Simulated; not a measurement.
AlBN$_{2}$, first-principles data

AlBN$_{2}$:
```
AlBN2
1.0
   -2.04391     2.04391     3.80900
    2.04391    -2.04391     3.80900
    2.04391     2.04391    -3.80900
Al B N
2 2 4
Direct
  0.00000   0.00000   0.00000
  0.75000   0.25000   0.50000
  0.50000   0.50000   0.00000
  0.25000   0.75000   0.50000
  0.37500   0.43185   0.55685
  0.56815   0.12500   0.94315
  0.87500   0.81815   0.44315
  0.18185   0.62500   0.05685
```

Space group I-42d (No. 122), chalcopyrite; conventional cell a = b = 4.0878 Å, c = 7.6180 Å, α = β = γ = 90.00°.

Method: PBEsol in a plane-wave PAW code. The cell and atoms are relaxed at this level. Other levels are named where they apply.

### Cell and energy

- Volume per atom = 7.96 Å³
- Density = 3.43 g/cm³
- Formation energy from the elements (no fitted shifts) = -1.17 eV/atom

### Electronic structure

- Band gap = 2.69 eV (direct)
- Valence-band maximum = at Γ
- Conduction-band minimum = at Γ
- Electron effective mass = 0.35, 0.35, 0.42 mₑ (principal values)
- Hole effective mass = 0.39, 0.88, 0.88 mₑ (principal values)
- HSE06 gap on the PBEsol cell = 4.07 eV

### Mechanics

* **Bulk modulus (Birch–Murnaghan fit)**: 268 GPa
* **Pressure derivative B′**: 3.6
* **Elastic constants (relaxed ions, GPa)**: C11 = 487, C12 = 158, C13 = 210, C33 = 334, C44 = 256, C66 = 216
* **Mechanical stability**: stable (all eigenvalues of C positive)
* **Hill bulk and shear moduli**: 271 and 177 GPa
* **Young's modulus**: 435 GPa
* **Poisson's ratio**: 0.23
* **Debye temperature from the elastic constants**: 1190 K
* **Piezoelectric stress constants (proper, relaxed ions, C/m²)**: e14 = e25 = 0.08, e36 = 0.95

### Dielectric response

- Electronic dielectric constant ε∞ (DFPT) = 4.84 (xx = yy), 4.93 (zz)
- Static dielectric constant ε0 (ions relaxed, cell fixed) = 8.85 (xx = yy), 10.5 (zz)
- Born charges (a third of the trace) = Al +2.68, B +2.09, N -2.39 e
- Largest static χ(2) component = 2.5 pm/V

### Phonons

Highest zone-centre frequency (without LO–TO term): 869 cm⁻¹
Zone-centre stability: no imaginary mode at Γ
Dynamical stability on the path: stable (no imaginary branch)
Zero-point energy: 118.1 meV/atom
Vibrational entropy at 300 K: 7.4 J/(K·mol of atoms)

The start of the workflow was typed in or built on a structure type; neither database checked (COD, Materials Project) lists it. Its standing as an ambient phase is unchecked. The PBEsol relaxation kept the symmetry of its start. The volume moved by -19 % from the start of the relaxation. Signs of piezoelectric constants follow the polarity of the cell as given. The references are the lowest solids computed at this level, not always the standard phases (solids in place of the gases).

Potentials: the later of the program's two PAW sets.
